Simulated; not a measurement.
InGa$_{3}$Sb$_{3}$As:
Space group Pmm2 (No. 25); a = 4.306 Å, b = 4.321 Å, c = 12.234 Å, α = β = γ = 90.00°

```json
[
 {"atom": "In", "site": "1a", "symmetry": "mm2", "x": "0.0000", "y": "0.0000", "z": "0.9872"},
 {"atom": "As", "site": "1b", "symmetry": "mm2", "x": "0.0000", "y": "0.5000", "z": "0.8623"},
 {"atom": "Ga", "site": "1d", "symmetry": "mm2", "x": "0.5000", "y": "0.5000", "z": "0.7545"},
 {"atom": "Sb", "site": "1c", "symmetry": "mm2", "x": "0.5000", "y": "0.0000", "z": "0.6300"},
 {"atom": "Ga", "site": "1a", "symmetry": "mm2", "x": "0.0000", "y": "0.0000", "z": "0.5049"},
 {"atom": "Sb", "site": "1b", "symmetry": "mm2", "x": "0.0000", "y": "0.5000", "z": "0.3801"},
 {"atom": "Ga", "site": "1d", "symmetry": "mm2", "x": "0.5000", "y": "0.5000", "z": "0.2545"},
 {"atom": "Sb", "site": "1c", "symmetry": "mm2", "x": "0.5000", "y": "0.0000", "z": "0.1309"}
]
```

Relaxed with PBEsol.

Problem. Which orbitals make up the states near the Fermi level in PBEsol in a plane-wave PAW code?

Solution. Within 0.5 eV of the Fermi level: Sb 5p 56 %, Ga 4p 13 %, As 4p 11 %, In 5p 9 %. Projections are on Löwdin-orthogonalised atomic valence shells; empty p or d shells of many metals are not among them.

Problem. Tabulate the density of states.

Solution. States/eV per cell of 8 atoms, in 0.25 eV bins, energy from the Fermi level.

```tsv
E (eV)	total	Sb 5p	Ga 4p	As 4p
-7.85	0.00	0.00	0.00	0.00
-7.60	0.00	0.00	0.00	0.00
-7.35	0.00	0.00	0.00	0.00
-7.10	0.00	0.00	0.00	0.00
-6.85	0.70	0.18	0.01	0.10
-6.60	3.94	1.21	0.08	0.33
-6.35	6.35	1.94	0.44	0.53
-6.10	3.76	1.15	0.34	0.32
-5.85	3.62	0.94	0.26	0.50
-5.60	2.79	0.70	0.20	0.42
-5.35	2.19	0.57	0.17	0.30
-5.10	1.64	0.44	0.13	0.21
-4.85	1.31	0.35	0.11	0.17
-4.60	1.07	0.29	0.10	0.14
-4.35	0.90	0.23	0.09	0.13
-4.10	0.81	0.21	0.09	0.13
-3.85	0.81	0.22	0.13	0.14
-3.60	4.83	1.80	1.41	0.85
-3.35	5.24	2.08	1.51	0.81
-3.10	4.88	1.91	1.35	0.82
-2.85	6.03	2.37	1.70	1.06
-2.60	6.50	2.65	1.82	1.18
-2.35	6.71	2.84	1.79	1.21
-2.10	6.49	2.89	1.72	1.09
-1.85	5.54	2.63	1.41	0.85
-1.60	5.54	2.75	1.33	0.82
-1.35	5.10	2.69	1.20	0.68
-1.10	4.10	2.20	0.91	0.57
-0.85	1.96	1.11	0.35	0.26
-0.60	1.85	1.15	0.25	0.21
-0.35	1.13	0.73	0.13	0.14
-0.10	0.19	0.13	0.02	0.02
0.15	0.04	0.01	0.01	0.00
0.40	0.31	0.05	0.07	0.02
0.65	0.93	0.16	0.21	0.08
0.90	1.49	0.30	0.31	0.13
1.15	3.07	0.71	0.62	0.23
1.40	5.24	1.27	1.08	0.37
1.65	6.71	1.68	1.42	0.49
1.90	6.40	1.60	1.37	0.48
2.15	4.74	1.14	1.03	0.36
2.40	4.20	0.95	1.09	0.28
2.65	3.80	0.75	1.14	0.27
2.90	3.79	0.70	1.27	0.27
3.15	4.21	0.72	1.65	0.25
3.40	6.24	1.14	2.56	0.32
3.65	7.38	1.42	2.89	0.39
3.90	5.89	1.19	2.15	0.33
4.15	5.48	1.11	1.86	0.35
4.40	5.91	1.19	1.98	0.38
4.65	7.16	1.44	2.22	0.43
4.90	5.97	1.21	1.87	0.32
```

The start of the workflow was typed in or built on a structure type; neither database checked (COD, Materials Project) lists it. Its standing as an ambient phase is unchecked. Symmetry was held in the PBEsol relaxation; whether a distortion lowers the energy is not shown. Spin–orbit coupling is left out wherever it is not named.

Potentials: the earlier of the program's two PAW sets. The files were generated under PBE; for other functionals the program regenerates the frozen cores, and for LDA and PBEsol the local potential too.
